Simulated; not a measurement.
Hg:
```
Hg
1.0
    1.81358     1.04707     2.22021
   -1.81358     1.04707     2.22021
    0.00000    -2.09414     2.22021
Hg
1
Direct
  0.00000   0.00000   0.00000
```

Relaxed with r²SCAN+D4. Special points in fractions of this cell's reciprocal vectors: Γ (0.000, 0.000, 0.000); T (0.500, 0.500, 0.500); H2 (0.685, 0.315, 0.500); H0 (0.500, -0.315, 0.315); L (0.500, 0.000, 0.000); S0 (0.407, -0.407, 0.000); S2 (0.593, 0.000, 0.407); F (0.500, 0.000, 0.500).

Q: List the band energies nearest the Fermi level at these points for the unnamed program at the r²SCAN+D4 level (PAW).

A: In eV from the Fermi level; about four levels below and three above (degenerate sets whole), none deeper than 8.9 eV; … stands for higher levels left out; points with the same levels are listed once.

```
k                           below        above
--  -----------------------------  -----------
Γ   -8.07 -8.07 -6.66 -6.60 -6.60      11.72 …
T         -7.64 -7.64 -5.94 -5.94  0.47 1.59 …
H2        -7.73 -7.12 -6.96 -6.15  0.66 2.64 …
L         -6.68 -6.42 -2.63 -1.68            …
S0        -6.70 -6.53 -6.24 -0.56       1.05 …
F         -8.17 -6.64 -6.49 -5.87  0.18 0.42 …
```

Space group R-3m (simple rhombohedral). The r²SCAN+D4 relaxation kept the symmetry of its start. The substance is a gas or liquid at ambient conditions; this is its low-temperature solid. The pairwise dispersion correction was not fitted to metals. Scalar-relativistic: spin–orbit coupling is off unless named, which matters more the heavier the elements.

Potentials: the later of the program's two PAW sets.
